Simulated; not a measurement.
Question: Each is relaxed and computed with an electronic-structure code at the PBE level (PAW). Which is the only one with a gap?
(A) InAs, zinc blende
(B) InSb, zinc blende
(C) LaB6, Pm-3m (La on 1a, B on 6f)
(D) LaN, zinc blende

Answer: D, LaN, zinc blende. LaN: gap 1.17 eV (indirect); InAs: metal; InSb: metal; LaB6: metal. Typed or built starts, not in the databases checked: LaN, zinc blende. All cells were relaxed under the symmetry of their starts (and spin orders); stability against distortions was not tested throughout. Spin–orbit coupling is left out wherever it is not named.

Potentials: the earlier of the program's two PAW sets.
